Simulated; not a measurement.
An input:

Input:
```yaml
crystal:
  lattice:
    - [-3.2070571439, 3.2070571439, 2.7985121875]
    - [3.2070571439, -3.2070571439, 2.7985121875]
    - [3.2070571439, 3.2070571439, -2.7985121875]
  atoms:
    - { symbol: Zr, position: [0.6677320817, 0.1677320817, 0.8354641634] }
    - { symbol: Zr, position: [0.3322679183, 0.8322679183, 0.1645358366] }
    - { symbol: Zr, position: [0.1677320817, 0.3322679183, 0.5] }
    - { symbol: Zr, position: [0.8322679183, 0.6677320817, 0.5] }
    - { symbol: Ir, position: [0.75, 0.75, 0.0] }
    - { symbol: Ir, position: [0.25, 0.25, 0.0] }
kpoints:
  mp_grid: { grid: [10, 10, 10] }
basis: { xc_grid: 2 }
hamiltonian:
  xc: lda
  pseudopotentials: { kind: paw }
scf:
  occupations: { method: gaussian, width: 0.1 }
relax:
  f_tol: 0.002
  max_steps: 60
  cell: { stress_tol: 0.015 }
output: { eigenvalues: true }
```

Question: How many symmetry operations and irreducible k-points will the run report?

Answer: 16 operations, 102 of 1000 k-points.

Question: With a cutoff of 420 eV, how many plane waves at Γ?

Answer: 2233.

It took around 2.5 core-minutes (rough) on shared server cores.

Space group I4/mcm. The first step of the workflow began from a Materials Project structure, measured or hypothetical; the Crystallography Open Database copy checked does not list it. Its standing as an ambient phase is unchecked. The LDA relaxation kept the symmetry of its start; whether a distortion lowers the energy is not shown. No spin polarisation was allowed. Scalar-relativistic: spin–orbit coupling is off unless named, which matters more the heavier the elements.

Potentials: the later of the program's two PAW sets.

The program is a plane-wave DFT code.
